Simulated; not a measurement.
# Phonons of CrB-type ThCo

Computed with an electronic-structure code (plane waves, PAW, 420 eV cutoff): PBEsol, scalar-relativistic, collinear spin, Gaussian smearing of 0.15 eV; PAW files: the program's generated set soft_2.

```
Th Co
1.0
     1.85035   -5.53573    0.00000
     1.85035    5.53573    0.00000
     0.00000    0.00000    3.90435
Th Co
2 2
Direct
  0.86680 0.13320 0.25000
  0.13320 0.86680 0.75000
  0.59227 0.40773 0.25000
  0.40773 0.59227 0.75000
```

The Crystallography Open Database holds a cell of this formula and space group, from which this one stands far in volume, proportions or bonds.

Moments typed, the run going on from the state of an earlier one (μB, in the order of the atoms): 0.0, 0.0, 0.05, 0.05.

The moments died out.

Force constants come from finite displacements in a 2×2×2 supercell (the unit cell's 10×10×10 k-mesh, folded to it); the long-range dipole term is not included. Points in reciprocal vectors of this cell: Γ = (0.000, 0.000, 0.000), Y = (-0.500, 0.500, 0.000), C0 = (-0.278, 0.722, 0.000), Σ0 = (0.278, 0.278, 0.000), Z = (0.000, 0.000, 0.500), A0 = (0.278, 0.278, 0.500), E0 = (-0.278, 0.722, 0.500), T = (-0.500, 0.500, 0.500), S = (0.000, 0.500, 0.000), R = (0.000, 0.500, 0.500).

Q: Is the structure dynamically stable along this path, and where does the spectrum end?

A: Marginal: the lowest branch dips to 7i cm⁻¹ between Σ0 and Γ, which may be noise of the interpolation or a soft shear mode; this supercell can't settle it, and such modes are left out of the sums below. The highest frequency is 176 cm⁻¹, between T and Y. Points that don't fit the supercell are interpolated.

Frequencies at the named points (cm⁻¹, imaginary ones negative):
```tsv
point	ω (cm⁻¹)
Γ	0 0 0 69 77 115 122 129 130 131 141 172
Y	18 46 56 61 75 100 128 131 134 135 154 163
C0	64 66 71 72 92 101 105 118 131 145 154 160
Σ0	64 66 71 72 92 101 105 118 131 145 154 160
Z	53 53 86 86 94 94 115 115 130 130 162 162
A0	54 54 92 92 107 107 127 127 148 148 152 152
E0	54 54 92 92 107 107 127 127 148 148 152 152
T	57 57 71 71 82 82 114 114 136 136 176 176
S	59 65 67 85 88 96 100 124 130 145 154 162
R	55 55 92 92 107 107 128 128 148 148 151 151
```

Q: What does the harmonic approximation give for the vibrational free energy, entropy and heat capacity?

A: Zero-point energy 19.9 meV/atom.
```json
{"T (K)": "100", "F_vib (meV/atom)": "11.9", "S (J/K per mole of atoms)": "18.7", "C_V (J/K per mole of atoms)": "20.3"}
{"T (K)": "200", "F_vib (meV/atom)": "-16.2", "S (J/K per mole of atoms)": "34.1", "C_V (J/K per mole of atoms)": "23.6"}
{"T (K)": "300", "F_vib (meV/atom)": "-57.0", "S (J/K per mole of atoms)": "43.9", "C_V (J/K per mole of atoms)": "24.3"}
{"T (K)": "400", "F_vib (meV/atom)": "-106.3", "S (J/K per mole of atoms)": "50.9", "C_V (J/K per mole of atoms)": "24.6"}
{"T (K)": "500", "F_vib (meV/atom)": "-162.0", "S (J/K per mole of atoms)": "56.4", "C_V (J/K per mole of atoms)": "24.7"}
{"T (K)": "600", "F_vib (meV/atom)": "-222.9", "S (J/K per mole of atoms)": "60.9", "C_V (J/K per mole of atoms)": "24.8"}
{"T (K)": "700", "F_vib (meV/atom)": "-288.1", "S (J/K per mole of atoms)": "64.8", "C_V (J/K per mole of atoms)": "24.8"}
{"T (K)": "800", "F_vib (meV/atom)": "-356.9", "S (J/K per mole of atoms)": "68.1", "C_V (J/K per mole of atoms)": "24.9"}
{"T (K)": "900", "F_vib (meV/atom)": "-429.0", "S (J/K per mole of atoms)": "71.0", "C_V (J/K per mole of atoms)": "24.9"}
{"T (K)": "1000", "F_vib (meV/atom)": "-504.0", "S (J/K per mole of atoms)": "73.6", "C_V (J/K per mole of atoms)": "24.9"}
```

The highest mode, 176 cm⁻¹, is worth 250 K. At 300 K the heat capacity has reached 98 % of the classical limit 3R = 24.9 J/K per mole of atoms, since all modes lie under k_BT.

The crystal is a metal or nearly so; low and unstable modes depend on mesh and smearing.

Cost: 31 min on 4 threads of Intel(R) Xeon(R) Platinum 8375C CPU @ 2.90GHz (Ice Lake), on a shared host, peak memory 7.1 GiB.

Spin–orbit coupling, which matters for such heavy elements, is left out.
